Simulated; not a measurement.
BP (zinc blende, F-43m) at seven volumes, HSE06 in a plane-wave PAW code, scaled uniformly. One row is withheld.

```csv
V (Å³/atom),P (GPa)
10.529,19.60
10.876,?
11.223,5.63
11.570,0.00
11.918,-4.88
12.265,-9.12
12.612,-12.80
```

Problem. Fit the shown pressures and predict the withheld one.

Solution. P = (3/2)B₀(x^(7/2) − x^(5/2))[1 + (3/4)(B′ − 4)(x − 1)] with x = (V₀/V)^(2/3). Least squares on the six rows gives V₀ = 11.570 Å³/atom, B₀ = 174 GPa, B′ = 3.72. At V = 10.876, x = 1.0421 and P = 12.07 GPa. The run itself gave 12.12 GPa.

Symmetry was held in the HSE06 relaxation.

Potentials: the earlier of the program's two PAW sets. The files were generated under PBE; for other functionals the program regenerates the frozen cores, and for LDA and PBEsol the local potential too.
